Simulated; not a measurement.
In$_{2}$Se$_{3}$:
```
In2Se3
1.0
    3.94599     0.00000     0.00000
   -1.97300     3.41733     0.00000
    0.00000     0.00000     9.58457
In Se
2 3
Cartesian
  0.00000   2.27822   1.84804
  1.97300   1.13911   7.73653
  0.00000   0.00000   0.00000
  0.00000   2.27822   6.39698
  1.97300   1.13911   3.18759
```

Relaxed with PBEsol. Special points in fractions of this cell's reciprocal vectors: Γ (0.000, 0.000, 0.000); M (0.500, 0.000, 0.000); K (0.333, 0.333, 0.000); A (0.000, 0.000, 0.500); L (0.500, 0.000, 0.500); H (0.333, 0.333, 0.500).

**Question.** List the band energies nearest the Fermi level at these points for plane-wave PAW PBEsol.

**Answer.** In eV from the Fermi level; about four levels below and three above (degenerate sets whole), none deeper than 8.9 eV; points with the same levels are listed once.

| k | below | above |
|---|---|---|
| Γ | -0.43 -0.43 -0.19 -0.19 -0.19 | 0.84 2.96 3.04 |
| M | -1.33 -0.85 -0.51 -0.05 | 2.88 3.90 5.01 |
| K | -2.97 -1.12 -1.12 -0.74 | 1.90 1.90 4.23 |
| A | -0.31 -0.31 -0.28 -0.28 | 2.10 2.51 2.97 |
| L | -2.21 -1.54 -0.34 -0.20 | 0.49 2.32 3.40 |
| H | -2.68 -1.57 -1.57 -1.04 | 2.43 2.43 5.17 |

Space group P-3m1 (La2O3 or Ni2Al3 type). The cell is a constructed one: a structure type filled with these elements; neither database checked (COD, Materials Project) lists it. COD files the formula under space group No. 160, 166, 169, 170. Whether it is the stable phase at ambient conditions was not checked. Symmetry was held in the PBEsol relaxation. At this level the phase is dynamically unstable (imaginary phonons). A small band overlap can be real or an error of a semilocal functional. Spin–orbit coupling is left out wherever it is not named.

Potentials: the earlier of the program's two PAW sets. The files were generated under PBE; for other functionals the program regenerates the frozen cores, and for LDA and PBEsol the local potential too.
